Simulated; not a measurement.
GeSe:
```cif
data_Ge4Se4
_chemical_formula_sum 'Ge4 Se4'
_space_group_name_H-M_alt 'Pnma'
_space_group_IT_number 62
_space_group_name_Hall '-P 2ac 2n'
_cell_length_a 11.01484
_cell_length_b 3.79019
_cell_length_c 4.58926
_cell_angle_alpha 90.000
_cell_angle_beta 90.000
_cell_angle_gamma 90.000
loop_
_atom_site_label
_atom_site_type_symbol
_atom_site_symmetry_multiplicity
_atom_site_Wyckoff_symbol
_atom_site_fract_x
_atom_site_fract_y
_atom_site_fract_z
_atom_site_occupancy
Ge1 Ge 4 c 0.12544 0.25000 0.11773 1
Se1 Se 4 c 0.14881 0.75000 0.48747 1
```

Relaxed with r²SCAN+D4.

Task: Tabulate the valence density and the electron localisation function along the shortest Ge–Se contact (2.56 Å), plane-wave PAW r²SCAN+D4.

Result: 

| distance from Ge (Å) | density (e/Å³) | ELF |
|---|---|---|
| 0.26 | 26.02 | 0.27 |
| 0.38 | 12.14 | 0.19 |
| 0.51 | 4.51 | 0.23 |
| 0.64 | 1.61 | 0.32 |
| 0.77 | 0.77 | 0.38 |
| 0.89 | 0.54 | 0.43 |
| 1.02 | 0.46 | 0.49 |
| 1.15 | 0.43 | 0.60 |
| 1.28 | 0.46 | 0.70 |
| 1.41 | 0.53 | 0.77 |
| 1.53 | 0.65 | 0.80 |
| 1.66 | 0.81 | 0.81 |
| 1.79 | 1.07 | 0.78 |
| 1.92 | 1.79 | 0.70 |
| 2.05 | 4.45 | 0.53 |
| 2.17 | 12.78 | 0.30 |
| 2.30 | 30.62 | 0.14 |

The density is the valence pseudo-density with augmentation charge, so density and ELF within about 1 Å of a nucleus are not all-electron values.

The cell was relaxed with r²SCAN+D4 under the symmetry of its start.

Potentials: the earlier of the program's two PAW sets. The files were generated under PBE; for other functionals the program regenerates the frozen cores, and for LDA and PBEsol the local potential too.
